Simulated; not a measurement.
MgZn3O4 in space group P6_3mc (No. 186; Mg on 2b, O on 2b, Zn on 6c, O on 6c) at seven volumes, DFT-r²SCAN with PAW potentials, shape and atoms relaxed at each. One row is withheld.

| V (Å³/atom) | P (GPa) | gap on the k-mesh (eV) |
|---|---|---|
| 10.750 | 16.44 | 2.17 |
| 11.104 | 10.07 | 2.09 |
| 11.459 | 4.64 | 2.01 |
| 11.813 | 0.00 | 1.94 |
| 12.168 | -3.95 | 1.87 |
| 12.522 | ? | ? |
| 12.876 | -10.21 | 1.73 |

Task: Fit the shown pressures and predict the withheld one.

Result: Third-order Birch–Murnaghan: P = (3/2)B₀(x^(7/2) − x^(5/2))[1 + (3/4)(B′ − 4)(x − 1)] with x = (V₀/V)^(2/3). Least squares on the six rows gives V₀ = 11.814 Å³/atom, B₀ = 142.4 GPa, B′ = 4.27. At V = 12.522, x = 0.9619 and P = -7.32 GPa. The run itself gave -7.33 GPa.

Task: Do the same for the gap.

Result: A parabola in y = ln(V/V₀) gives E_g = 1.94 + (-2.4)y + (0)y² eV; at y = 0.0582 that is 1.80 eV. The run gave 1.80 eV.

The start of the workflow was typed in or built on a structure type; neither database checked (COD, Materials Project) lists it. Whether it is the stable phase at ambient conditions was not checked. The r²SCAN relaxation kept the symmetry of its start; its stability against distortions is not shown here.

Potentials: the earlier of the program's two PAW sets. The files were generated under PBE; for other functionals the program regenerates the frozen cores, and for LDA and PBEsol the local potential too.
